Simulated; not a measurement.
A starting guess for NbAg:

```xyz
4
Lattice="4.6184 0.0000 0.0000 0.0000 3.0569 0.0000 0.0000 0.0000 4.7143" Properties=species:S:1:pos:R:3 pbc="T T T"
Ag     1.1546     0.0000     3.8280
Ag     3.4638     0.0000     0.8863
Nb     1.1546     1.5285     1.4756
Nb     3.4638     1.5285     3.2387
```

What pressure and largest force component does PBE in a plane-wave PAW code find here?

12.9 GPa and 0.63 eV/Å.

Cell and atoms are relaxed under the start's symmetry. What changes?

The volume grows by 6.2 % and the energy changes by -185 meV/atom; space group Pmma. Structure at the end of this first relaxation, on a coarse k-mesh:
```xyz
4
Lattice="4.7919 0.0000 0.0000 0.0000 2.7693 0.0000 0.0000 0.0000 5.3265" Properties=species:S:1:pos:R:3 pbc="T T T"
Ag     1.1980     0.0000     4.5432
Ag     3.5940     0.0000     0.7833
Nb     1.1980     1.3846     1.8740
Nb     3.5940     1.3846     3.4525
```

The start of the workflow was typed in or built on a structure type; neither database checked (COD, Materials Project) lists it. Its standing as an ambient phase is unchecked. Symmetry was held in the PBE relaxation; its stability against distortions is not shown here. The run is not spin-polarised. Its formation energy is positive at this level, so the cell may be metastable or incomplete.

Potentials: the later of the program's two PAW sets.
